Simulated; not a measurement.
AlRu$_{3}$N (anti-perovskite, Pm-3m) at seven volumes, PBE in a plane-wave PAW code, scaled uniformly. One row is withheld.

```json
[
 {"V (Å³/atom)": "11.628", "P (GPa)": "30.02"},
 {"V (Å³/atom)": "12.011", "P (GPa)": "18.28"},
 {"V (Å³/atom)": "12.394", "P (GPa)": "8.37"},
 {"V (Å³/atom)": "12.778", "P (GPa)": "0.01"},
 {"V (Å³/atom)": "13.161", "P (GPa)": "-7.03"},
 {"V (Å³/atom)": "13.544", "P (GPa)": "?"},
 {"V (Å³/atom)": "13.928", "P (GPa)": "-17.94"}
]
```

Question: Fit the shown pressures and predict the withheld one.

Answer: Third-order Birch–Murnaghan: P = (3/2)B₀(x^(7/2) − x^(5/2))[1 + (3/4)(B′ − 4)(x − 1)] with x = (V₀/V)^(2/3). Least squares on the six rows gives V₀ = 12.779 Å³/atom, B₀ = 254.9 GPa, B′ = 4.69. At V = 13.544, x = 0.9620 and P = -12.93 GPa. The run itself gave -12.96 GPa.

The start of the workflow was typed in or built on a structure type; neither database checked (COD, Materials Project) lists it. Whether it is the stable phase at ambient conditions was not checked. Symmetry was held in the PBE relaxation; its stability against distortions is not shown here. The workflow began spin-polarised and lost its moments. The volume moved by 18 % from the start of the relaxation.

Potentials: the earlier of the program's two PAW sets.
